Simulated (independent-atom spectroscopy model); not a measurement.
# X-ray reflectivity of SrTiO₃ / SiO₂

Model calculation of the specular X-ray reflectivity by Parratt recursion with Névot-Croce roughness and Henke factors; no beam divergence or background; θ is the grazing angle of incidence, not 2θ. Photon energy 8047.8 eV; layers from the top.

```
 layer  density (g/cm³)  thickness (nm)  roughness of its top (nm)
SrTiO₃             4.41            15.8                       0.18
  SiO₂              2.2       substrate                       0.49
```

```csv
θ (°),log₁₀ R
0.1,-0.01
0.15,-0.02
0.2,-0.04
0.25,-0.11
0.3,-0.32
0.35,-0.90
0.4,-1.96
0.45,-1.72
0.5,-1.67
0.55,-1.97
0.6,-2.57
0.65,-2.88
0.7,-2.55
0.75,-2.50
0.8,-2.72
0.85,-3.19
0.9,-3.52
0.95,-3.22
1,-3.09
1.05,-3.20
1.1,-3.54
1.15,-3.95
1.2,-3.80
1.25,-3.59
1.3,-3.59
1.35,-3.80
1.4,-4.17
1.45,-4.27
1.5,-4.05
1.55,-3.96
1.6,-4.06
1.65,-4.33
1.7,-4.58
1.75,-4.47
1.8,-4.32
1.85,-4.33
1.9,-4.49
1.95,-4.74
2,-4.81
2.05,-4.68
2.1,-4.62
2.15,-4.69
2.2,-4.87
2.25,-5.03
2.3,-5.00
2.35,-4.91
2.4,-4.91
2.45,-5.02
2.5,-5.18
2.55,-5.25
```

The reflectivity stays below one half from 0.3° on. Away from its ends the grid shows 8 minima deeper than 0.02 in log₁₀ R, and log₁₀ R is -5.2 at 2.55°.
